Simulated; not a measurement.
**How far is this Ti4C from the hull?**

Theory: DFT PBE, scalar-relativistic, plane waves, PAW. All cells share a 420 eV cutoff and Γ-centred k meshes spaced at most about 0.3 Å⁻¹ (about 0.25 or finer for metals, 2π included). No spin polarisation.

Formation energies are uncorrected and refer to the elements' standard structures at the same level.

Temperature and zero-point effects are left out. The reference form of C is held partly by dispersion forces, which this level lacks.

The competitors are the elements and 4 reference phases of this chemical system (from databases or known types: Ti2C, Ti3C2, Ti8C5, TiC), relaxed at the same level; other known phases may be missing.

The candidate was reached from: ScAg4 type (I4/m), changed on relaxing.

```
Ti C
1.0
    -3.56308    3.56308    1.42017
     3.56308   -3.56308    1.42017
     3.56308    3.56308   -1.42017
Ti C
4 1
Direct
  0.24685 0.50000 0.74685
  0.50000 0.75315 0.25315
  0.50000 0.24685 0.74685
  0.75315 0.50000 0.25315
  0.00000 0.00000 0.00000
```

The lowest competing mixture at this composition:

```csv
phase,space group,source,share of atoms,ΔE_f (eV/atom)
Ti,-,element,0.4000,-0.0055
Ti2C,Fd-3m (No. 227),Materials Project,0.6000,-0.664
```

The lowest database cell of Ti (-0.0055) lies slightly below the reference, hence the non-zero entry.

Task: What are the hull's energy here, the candidate's formation energy and its margin?

Result: The hull lies at -0.401 eV/atom, the weighted sum of the last column. The candidate has 0.040 eV/atom, which is 0.44 eV/atom above it. The candidate matches no cell in the subsets of the Crystallography Open Database and the Materials Project at hand. The margin is far too high for a likely synthesis.
